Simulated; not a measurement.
Order or clustering in the alloy of ZnS and MgS, share of MgS 0.250

Calculated with an electronic-structure code (density functional theory, PAW, plane waves); no spin–orbit coupling unless a column names it. Zincblende supercells of 64 atoms, Zn24Mg8S32, each with another arrangement on the 32 mixed sites. Volume and atoms (shape held) were relaxed with PBEsol at the single k point (¼, ¼, ¼) without its symmetry partners; HSE06 is a single point at the single k point (¼, ¼, ¼) without its symmetry partners. A random alloy has 0.375 of its neighbour pairs on the mixed sites unlike.

```csv
cell,made as,"unlike share, first neighbours",second neighbours
A,clustered,0.312,0.375
B,random,0.385,0.292
C,unlike neighbours preferred,0.500,0.000
D,quasirandom,0.375,0.417
```

**Question.** Which arrangement is likely lowest, and does the alloy prefer like or unlike neighbours?

**Answer.** PBEsol: A; HSE06: A.

| cell | PBEsol (meV per atom above the lowest) | HSE06 (meV per atom above the lowest) | volume per atom (Å³) |
| --- | --- | --- | --- |
| A | 0.0 | 0.0 | 20.00 |
| B | 1.0 | 0.6 | 20.02 |
| C | 2.9 | 2.0 | 20.02 |
| D | 0.5 | 0.4 | 20.01 |

By PBEsol the spread is 0.18 eV for the cell, 23 meV per atom of the rarer kind; kT is 26 meV at 300 K and 86 meV at 1000 K. The PBEsol energy rises as the share of unlike first neighbours grows (correlation 0.98), so within this cell like neighbours are preferred, though by less than kT at 300 K.

One sample of each arrangement in one small cell. Such cells bear on short-range order within one coherent crystal, not on whether the alloy separates into two; ordered cells could also gain by a change of shape or angles that was held.

Run times: 8 timed runs behind this (inputs of 64 atoms) took 8 to 44 s of wall time each (median 25 s), on one NVIDIA H100 GPU, with 4 threads of AMD EPYC 7R13. Launch command: `dft run in.yaml --threads 4 --pin off --max-ram 38950MiB --runs-dir r --events-out ev --progress --plain --backend cuda --devices 0, --max-vram 37GiB`. The hosts were shared, so the times are rough. The program was a development build.
